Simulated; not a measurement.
Ba2InOsO6:
```
CELL_PARAMETERS angstrom
      5.82404     0.00000     0.00000
      0.00000     5.82404     0.00000
      0.00000     0.00000     8.23107
ATOMIC_POSITIONS crystal
  Ba 0.00000 0.50000 0.25000
  Ba 0.00000 0.50000 0.75000
  In 0.00000 0.00000 0.50000
  Os 0.00000 0.00000 0.00000
  O  0.73918 0.73918 0.50000
  O  0.26082 0.26082 0.50000
  O  0.26082 0.73918 0.50000
  O  0.73918 0.26082 0.50000
  O  0.00000 0.00000 0.23931
  O  0.00000 0.00000 0.76069
  Ba 0.50000 0.00000 0.75000
  Ba 0.50000 0.00000 0.25000
  In 0.50000 0.50000 0.00000
  Os 0.50000 0.50000 0.50000
  O  0.23918 0.23918 0.00000
  O  0.76082 0.76082 0.00000
  O  0.76082 0.23918 0.00000
  O  0.23918 0.76082 0.00000
  O  0.50000 0.50000 0.73931
  O  0.50000 0.50000 0.26069
```
The run started spin-polarised and ended antiferromagnetic, with opposite moments on the cell's two Os atoms (ferromagnetic Os planes alternating along c).

Relaxed with r²SCAN. Special points in fractions of this cell's reciprocal vectors: Γ (0.000, 0.000, 0.000); X (0.000, 0.500, 0.000); M (0.500, 0.500, 0.000); Z (0.000, 0.000, 0.500); R (0.000, 0.500, 0.500); A (0.500, 0.500, 0.500).

List the band energies nearest the valence-band maximum at these points for r²SCAN (plane waves, PAW).

In eV from the valence-band maximum; about four levels below and three above (degenerate sets whole), none deeper than 8.9 eV; points with the same levels are listed once.

| k | below | above |
|---|---|---|
| Γ ↑ | -1.48 -0.71 -0.24 -0.24 | 1.19 1.63 1.63 |
| X ↑ | -1.89 -1.89 -0.46 -0.42 -0.26 | 1.39 1.42 1.56 |
| M ↑ | -1.67 -1.67 -0.56 -0.56 0.00 | 1.53 1.53 1.54 |
| Z ↑ | -1.49 -0.71 -0.22 -0.22 | 1.17 1.59 1.59 |
| R ↑ | -1.89 -0.53 -0.46 -0.36 | 1.33 1.40 1.43 |
| A ↑ | -1.92 -1.92 -0.45 -0.45 -0.01 | 1.39 1.39 1.89 |

Space group Fm-3m. The first step of the workflow began from a Materials Project structure, measured or hypothetical; the Crystallography Open Database copy checked does not list it. Whether it is the stable phase at ambient conditions was not checked. The r²SCAN relaxation kept the symmetry of its start, as lowered by the spin order; whether a distortion lowers the energy is not shown. Magnetic state: antiferromagnetic, chosen from 3 collinear starts compared on coarse meshes (ties went to the first, and starts can fall back to one state), not a proven ground state. Other orbital occupations within this spin state were not tried. No Hubbard U is applied. Point labels and valley counts follow the cell and symmetry of the run, lower than the named group. Spin–orbit coupling is left out wherever it is not named.

Potentials: the later of the program's two PAW sets.
